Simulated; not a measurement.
MgF2 (rutile, within a very slight orthorhombic distortion) at seven volumes, the unnamed program at the PBEsol level (PAW), shape and atoms relaxed at each. One row is withheld.

```
V (Å³/atom)  P (GPa)  gap on the k-mesh (eV)
-----------  -------  ----------------------
9.997          11.35                    7.53
10.326          6.92                    7.31
10.656             ?                       ?
10.985         -0.02                    6.89
11.315         -2.72                    6.70
11.644         -4.98                    6.53
11.974         -6.87                    6.37
```

### Question
Fit the shown pressures and predict the withheld one.

### Answer
P = (3/2)B₀(x^(7/2) − x^(5/2))[1 + (3/4)(B′ − 4)(x − 1)] with x = (V₀/V)^(2/3). Least squares on the six rows gives V₀ = 10.982 Å³/atom, B₀ = 97.2 GPa, B′ = 4.63. At V = 10.656, x = 1.0203 and P = 3.14 GPa. The run itself gave 3.17 GPa.

### Question
Do the same for the gap.

### Answer
A parabola in y = ln(V/V₀) gives E_g = 6.89 + (-6.4)y + (4)y² eV; at y = -0.0301 that is 7.09 eV. The run gave 7.09 eV.

The starting cell was rutile very slightly distorted to Pnnm; the three expanded cells relaxed to P4_2/mnm.

Potentials: the later of the program's two PAW sets.
